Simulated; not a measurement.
Be5Au in space group F-43m (No. 216; Be on 16e, Be on 4c, Au on 4a) at seven volumes, LDA (plane waves, PAW), atoms relaxed at each in a fixed cubic cell. One row is withheld.

```tsv
V (Å³/atom)	P (GPa)
8.231	?
8.502	10.86
8.774	5.02
9.045	-0.01
9.316	-4.36
9.588	-8.11
9.859	-11.34
```

Question: Fit the shown pressures and predict the withheld one.

Answer: Third-order Birch–Murnaghan: P = (3/2)B₀(x^(7/2) − x^(5/2))[1 + (3/4)(B′ − 4)(x − 1)] with x = (V₀/V)^(2/3). Least squares on the six rows gives V₀ = 9.044 Å³/atom, B₀ = 155.7 GPa, B′ = 3.92. At V = 8.231, x = 1.0648 and P = 17.64 GPa. The run itself gave 17.64 GPa.

The workflow started from a Materials Project entry (that database holds measured and hypothetical structures alike); the Crystallography Open Database files this formula in space group No. 216, but the cells were not matched. Its standing as an ambient phase is unchecked. The cell was relaxed with LDA under the symmetry of its start; its stability against distortions is not shown here. Scalar-relativistic: spin–orbit coupling is off unless named, which matters more the heavier the elements.

Potentials: the later of the program's two PAW sets.
